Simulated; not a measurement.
The relaxed structure here is a generated cell of MgB2: the first start was made by placing the elements on the sites of a structure type, and the end was not matched to a known phase here, so it may be hypothetical. Known forms of MgB2 include space group No. 191.

A relaxed structure of MgB2. Space group C222₁ (No. 20). These are PBE (plane waves to 420 eV, PAW, scalar-relativistic) values and carry that method's errors.

Space group C222₁ (No. 20); a = 4.7316 Å, b = 8.8531 Å, c = 6.1748 Å, α = 90.00°, β = 90.00°, γ = 90.00°

| atom | site | symmetry | x | y | z |
|---|---|---|---|---|---|
| B | 4b | .2. | 0.0000 | 0.5579 | 0.2500 |
| B | 4a | 2.. | 0.6729 | 0.0000 | 0.0000 |
| B | 8c | 1 | 0.1582 | 0.1027 | 0.3064 |
| Mg | 8c | 1 | 0.2799 | 0.3493 | 0.4271 |
(The calculation used a cell of 12 atoms; values per cell refer to that cell.)

| Quantity | Value |
|---|---|
| Volume per atom | 10.78 Å³ |
| Density | 2.36 g/cm³ |
| Band gap | zero (metallic) |
| Density of states at the Fermi level | about 0.15 states/eV/atom (0.05 eV Fermi–Dirac broadening, 9×9×6 k-mesh) |
| Shortest distances | B–B 1.65 Å; B–Mg 2.38 Å; Mg–Mg 2.82 Å |
| k-mesh | 9×9×6 |

Band energies at high-symmetry points (eV from the Fermi level; labels of this space group; no spin-orbit coupling), from −5 eV up to 5.0 eV:

```json
[
 {"point": "Γ", "energies": "-4.99 -3.86 -3.83 -3.28 -2.17 -2.14 -1.68 -1.05 -0.57 0.56 0.81 1.21 2.20 2.51 3.65"},
 {"point": "Y", "energies": "-3.98 -3.39 -1.38 -0.48 -0.22 0.32 0.72 2.06 3.04 3.20 3.31 4.00 4.16 4.18 4.58"},
 {"point": "C0", "energies": "-4.30 -3.75 -2.96 -2.12 -1.13 -0.96 0.50 0.55 1.05 2.17 3.11 3.78 4.20 4.57"},
 {"point": "Σ0", "energies": "-4.30 -3.75 -2.96 -2.12 -1.13 -0.96 0.50 0.55 1.05 2.17 3.11 3.78 4.20 4.57"},
 {"point": "Z", "energies": "-4.57 -4.57 -3.84 -3.84 -2.70 -2.70 -1.19 -1.19 0.54 0.54 1.69 1.69 2.62 2.62 4.52 4.52 4.72 4.72"},
 {"point": "A0", "energies": "-4.34 -4.34 -3.05 -3.05 -2.06 -2.06 -1.08 -1.08 0.74 0.74 3.05 3.05 3.85 3.85 4.77 4.77"},
 {"point": "E0", "energies": "-4.34 -4.34 -3.05 -3.05 -2.06 -2.06 -1.08 -1.08 0.74 0.74 3.05 3.05 3.85 3.85 4.77 4.77"},
 {"point": "T", "energies": "-4.61 -4.61 -3.44 -3.44 -1.79 -1.79 0.25 0.25 1.50 1.50 2.27 2.27 3.27 3.27 4.44 4.44 4.54 4.54"}
]
```

No spin polarisation in the result.

The run could not lose the symmetry of its start, so the end can be a saddle point.
